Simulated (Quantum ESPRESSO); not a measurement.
Field gradients of VBiO$_{4}$ from PBE PAW (JTH datasets; density from pw.x of a modified build of Quantum ESPRESSO, gradients reconstructed from it by a script), 22.5 Ha, k-mesh 5×5×5 through Γ:

```
CELL_PARAMETERS angstrom
     -3.65150     3.65150     3.29200
      3.65150    -3.65150     3.29200
      3.65150     3.65150    -3.29200
ATOMIC_POSITIONS crystal
  Bi 0.75000 0.25000 0.50000
  Bi 0.00000 0.00000 0.00000
  V  0.50000 0.50000 0.00000
  V  0.25000 0.75000 0.50000
  O  0.14997 0.33190 0.81807
  O  0.08190 0.76383 0.68193
  O  0.51383 0.33190 0.18193
  O  0.08190 0.39997 0.31807
  O  0.60003 0.91810 0.68193
  O  0.66810 0.85003 0.18193
  O  0.23617 0.91810 0.31807
  O  0.66810 0.48617 0.81807
```
The cell was made here from an entry of the Crystallography Open Database (unchecked): atoms relaxed with PBE in the measured cell (PBE without dispersion, pw.x of Quantum ESPRESSO, symmetry kept).  Stability against distortions was not tested. The run has no spin polarisation.

Vzz is the sum of three terms, each taken along its main axis: the smooth valence density, the ions (nucleus and frozen core) with the augmentation charges of all other spheres, and the all-electron minus smooth density in the atom's own sphere. The split hangs on the datasets.  Cores are frozen. Against all-electron runs on small test molecules, this scheme's |Vzz| missed by −2 to +6 % on O. Bi, V had no test against all-electron runs. Spin–orbit coupling is left out, a limit on Bi.

```tsv
site	smooth valence density	ions and other spheres	own sphere	Vzz (a.u.)
Bi (atoms 1, 2)	-0.071	0.074	…	…
V (atoms 3, 4)	-0.165	0.172	…	…
O (atoms 5, 6, 7, 8, 9, 10, …)	0.265	-0.364	…	…
```

Q: Some entries are withheld; supply them.

A: 
- Bi (atoms 1, 2), own sphere: 1.288
- Bi (atoms 1, 2), Vzz (a.u.): 1.291
- V (atoms 3, 4), own sphere: -0.365
- V (atoms 3, 4), Vzz (a.u.): -0.357
- O (atoms 5, 6, 7, 8, 9, 10, …), own sphere: -0.254
- O (atoms 5, 6, 7, 8, 9, 10, …), Vzz (a.u.): -0.354
